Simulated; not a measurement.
Input:

Mn3N2:
```yaml
crystal:
  lattice:
    - [2.83519, 0.00000, 0.00000]
    - [-1.41759, 2.45534, 0.00000]
    - [0.00000, 0.00000, 6.33314]
  atoms:
    - { symbol: Mn, position: [0.66667, 0.33333, 0.33879] }
    - { symbol: Mn, position: [0.33333, 0.66667, 0.66121] }
    - { symbol: Mn, position: [0.00000, 0.00000, 0.00000] }
    - { symbol: N, position: [0.66667, 0.33333, 0.80539] }
    - { symbol: N, position: [0.33333, 0.66667, 0.19461] }
```
The run is spin-polarised; directions of the spins, atom by atom: ↓ ↓ ↑ 0 0.

This is the PBEsol-relaxed structure.

Problem. All from DFT-PBEsol with PAW potentials, unless another level is named. Estimate the electronic character.

Solution. metallic (no gap).

Problem. And the formation energy from the elements (no fitted shifts)?

Solution. -0.23 eV/atom.

Problem. Give the density of states at the Fermi level.

Solution. 0.44 states/eV per atom (mean over ±0.08 eV).

Space group P-3m1 (La2O3 or Ni2Al3 type). The first step of the workflow began from a Materials Project structure, measured or hypothetical; the Crystallography Open Database copy checked does not list it. Its standing as an ambient phase is unchecked. The PBEsol relaxation kept the symmetry of its start, as lowered by the spin order; whether a distortion lowers the energy is not shown. The final state is ferrimagnetic, chosen from 5 collinear starts compared on coarse meshes (ties went to the first, and starts can fall back to one state), not a proven ground state. No Hubbard U is applied. The references are the lowest solids computed at this level, not always the standard phases (solids in place of the gases).

Potentials: the later of the program's two PAW sets.
